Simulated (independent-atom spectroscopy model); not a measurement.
## Er₃InN: ion backscattering

Material: Er₃InN, density 9.854 g/cm³ (from a cell in the Crystallography Open Database). Simulated ion backscattering from a thin film (Rutherford cross sections with L'Ecuyer screening, mean atomic weights, no energy loss or resonances); ideal resolution, and atoms about as light as the ion give no peak.

Conditions: 3 MeV ⁷Li ions, scattering angle 150°.

```csv
energy (keV),assignment,relative intensity,kinematic factor,cross section (b/sr)
380,N,0.22,0.1267,0.0437
2388,In,17.3,0.7958,3.52
2565,Er,100.0,0.8550,6.77
```
